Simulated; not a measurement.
Is this TaTi3Ge8 stable against decomposition?

Level of theory: DFT PBE, scalar-relativistic, plane waves, PAW. Settings: cutoff 420 eV, Γ-centred meshes spaced at most about 0.3 Å⁻¹, and about 0.25 Å⁻¹ or finer for metals (2π included), Gaussian smearing. No spin polarisation.

Formation energies are uncorrected and refer to the elements' standard structures at the same level.

Temperature and zero-point effects are left out. The k mesh leaves some 4 meV/atom of noise in the energy of each metallic cell. These runs have no spin–orbit coupling, which can matter for Ta.

The competitors are the elements and 11 reference phases of this chemical system (from databases or known types, among them Ta3Ge, Ta5Ge3, TaGe2, TaTi, TaTi3, Ti3Ge, Ti5Ge3, Ti5Ge4), relaxed at the same level; other known phases may be missing.

The candidate was reached from: Ti/Ta ordered on a cell of TiGe2.

```
Ti Ta Ge
1.0
     2.53978   -4.41700    0.00000
     2.53978    4.41700    0.00000
     0.00000    0.00000    8.67640
Ti Ta Ge
3 1 8
Direct
  0.00000 0.00000 0.00000
  0.00000 0.50000 0.25057
  0.50000 0.00000 0.74943
  0.50000 0.50000 0.50000
  0.50000 0.50000 0.83388
  0.00000 0.00000 0.33019
  0.00000 0.50000 0.91880
  0.50000 0.00000 0.41266
  0.00000 0.50000 0.58734
  0.50000 0.00000 0.08120
  0.50000 0.50000 0.16612
  0.00000 0.00000 0.66982
```

Question: Is it stable, and against what?

Answer: Too close to call. Its formation energy is -0.373 eV/atom. The lowest competing mixture at this composition is this:

| phase | space group | source | share of atoms | ΔE_f (eV/atom) |
| --- | --- | --- | --- | --- |
| TaGe2 | P6_222 (No. 180) | COD | 0.2500 | -0.222 |
| TiGe2 | Fddd (No. 70) | COD | 0.7500 | -0.424 |

The mixture lies at -0.373 eV/atom, and the candidate lies level with it within the noise. The candidate matches no cell in the subsets of the Crystallography Open Database and the Materials Project at hand.
